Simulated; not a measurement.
SiO₂ in space group Fd-3m (No. 227; Si on 8a, O on 16c) at seven volumes, DFT-PBE with PAW potentials, scaled uniformly. One row is withheld.

```tsv
V (Å³/atom)	P (GPa)	gap on the k-mesh (eV)
15.746	?	?
16.265	10.15	5.57
16.784	4.70	5.49
17.303	0.01	5.37
17.822	-4.03	5.22
18.342	-7.51	5.03
18.861	-10.49	4.80
```

Fit the shown pressures and predict the withheld one.

P = (3/2)B₀(x^(7/2) − x^(5/2))[1 + (3/4)(B′ − 4)(x − 1)] with x = (V₀/V)^(2/3). Least squares on the six rows gives V₀ = 17.304 Å³/atom, B₀ = 145 GPa, B′ = 4.02. At V = 15.746, x = 1.0649 and P = 16.54 GPa. The run itself gave 16.49 GPa.

Do the same for the gap.

A parabola in y = ln(V/V₀) gives E_g = 5.37 + (-4.6)y + (-24)y² eV; at y = -0.0944 that is 5.60 eV. The run gave 5.63 eV.

This is the idealised structure of β-cristobalite, a high-temperature phase, computed here without thermal motion. Symmetry was held in the PBE relaxation. At this level the phase is dynamically unstable (imaginary phonons).

Potentials: the later of the program's two PAW sets.
